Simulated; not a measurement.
Ti₂Cu:
```xyz
3
Lattice="-1.4497 1.4497 5.2954 1.4497 -1.4497 5.2954 1.4497 1.4497 -5.2954" Properties=species:S:1:pos:R:3 pbc="T T T"
Ti     0.0000     0.0000     7.0059
Ti     0.0000     0.0000     3.5849
Cu     0.0000     0.0000     0.0000
```

Relaxed with PBEsol.

Problem. Decompose the optical modes at the zone centre into irreducible representations, and say which are infrared and Raman allowed.

Solution. Point group 4/mmm: Γ_opt = A1g + A2u + Eg + Eu. Infrared: A2u, Eu. Raman: A1g, Eg.

Problem. Assign frequencies (DFPT, the unnamed program at the PBEsol level (PAW)).

Solution. A2u 170, Eu 176, Eg 241, A1g 294 cm⁻¹.

Space group I4/mmm (MoSi2 or CaC2 type). The workflow started from a Materials Project entry (that database holds measured and hypothetical structures alike); the Crystallography Open Database copy checked does not list it. Whether it is the stable phase at ambient conditions was not checked. The PBEsol relaxation kept the symmetry of its start; whether a distortion lowers the energy is not shown. No spin polarisation was allowed. As this level gives no gap, phonon frequencies hold no LO–TO term and depend on the k-mesh and smearing (Fermi–Dirac, 0.1 eV here).

Potentials: the later of the program's two PAW sets.
